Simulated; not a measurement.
What DFT gives for V$_{3}$Pt

```yaml
crystal:
  lattice:
    - [4.90490, 0.00000, 0.00000]
    - [0.00000, 4.90490, 0.00000]
    - [0.00000, 0.00000, 4.90490]
  atoms:
    - { symbol: V, position: [0.25000, 0.00000, 0.50000] }
    - { symbol: V, position: [0.50000, 0.75000, 0.00000] }
    - { symbol: V, position: [0.75000, 0.00000, 0.50000] }
    - { symbol: V, position: [0.50000, 0.25000, 0.00000] }
    - { symbol: V, position: [0.00000, 0.50000, 0.75000] }
    - { symbol: V, position: [0.00000, 0.50000, 0.25000] }
    - { symbol: Pt, position: [0.00000, 0.00000, 0.00000] }
    - { symbol: Pt, position: [0.50000, 0.50000, 0.50000] }
```

Method: PBE, no spin polarisation; PAW, plane waves to 420 eV, 7×7×7 Γ-centred mesh, methfessel-paxton occupations (width 0.1814 eV), atoms fixed.

(1) Metal or insulator?

(2) How is the charge shared?

(3) Is the cell too large or too small?

(4) Describe some of the short contacts.

(5) Is it stable against the elements?

Origin: a known structure type with other elements, at an estimated volume, so it need not be a known compound. Caveats: no spin polarisation, so a magnetic state may lie lower; wide smearing.

## Answers

(1) It is a metal, with about 11 states/eV a cell as the mean within 0.25 eV of the Fermi level, mostly V d (84 %).

(2) Bader charges in e: V +0.70, Pt -2.11. In the mean V gives up most and Pt takes most.

(3) The pressure is -11.2 GPa (compression positive), so with the atoms held at these fractions the cell would first shrink.

(4) V–V at 2.45 Å: least valence density 0.39 e/Å³ and ELF 0.27 there. V–Pt at 2.74 Å: least valence density 0.31 e/Å³ and ELF 0.27 there. These are pseudo-fields; inside the PAW spheres they differ from the all-electron ones.

(5) -0.40 eV an atom against the elements' usual phases (free molecules for gases, crystals otherwise, with no correction for O₂ or N₂), so it is bound against them; other compounds may still compete. Relaxing would lower it.

The run behind this (8 atoms in its input) took 66 s on one thread (processor not recorded). The program was a development build.
